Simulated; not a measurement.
CeN:
```cif
data_Ce4N4
_chemical_formula_sum 'Ce4 N4'
_space_group_name_H-M_alt 'Fm-3m'
_space_group_IT_number 225
_space_group_name_Hall '-F 4 2 3'
_cell_length_a 4.98920
_cell_length_b 4.98920
_cell_length_c 4.98920
_cell_angle_alpha 90.000
_cell_angle_beta 90.000
_cell_angle_gamma 90.000
loop_
_atom_site_label
_atom_site_type_symbol
_atom_site_symmetry_multiplicity
_atom_site_Wyckoff_symbol
_atom_site_fract_x
_atom_site_fract_y
_atom_site_fract_z
_atom_site_occupancy
Ce1 Ce 4 a 0.00000 0.00000 0.00000 1
N1 N 4 b 0.50000 0.50000 0.50000 1
```
(The calculation used a cell of 2 atoms; values per cell refer to that cell.)

Relaxed with PBEsol.

Decompose the optical modes at the zone centre into irreducible representations, and say which are infrared and Raman allowed.

Point group m-3m: Γ_opt = T1u. Infrared: T1u. Raman: none.

Assign frequencies (DFPT, PBEsol in a plane-wave PAW code).

T1u 312 cm⁻¹.

The first step of the workflow began from a Materials Project structure, measured or hypothetical; the Crystallography Open Database files this formula in space group No. 225, but the cells were not matched. Its standing as an ambient phase is unchecked. Symmetry was held in the PBEsol relaxation; its stability against distortions is not shown here. The workflow began spin-polarised and lost its moments. The 4f shell is in the valence. No Hubbard U is applied. As this level gives no gap, phonon frequencies hold no LO–TO term and depend on the k-mesh and smearing (Fermi–Dirac, 0.1 eV here). Spin–orbit coupling is left out wherever it is not named.

Potentials: the later of the program's two PAW sets.
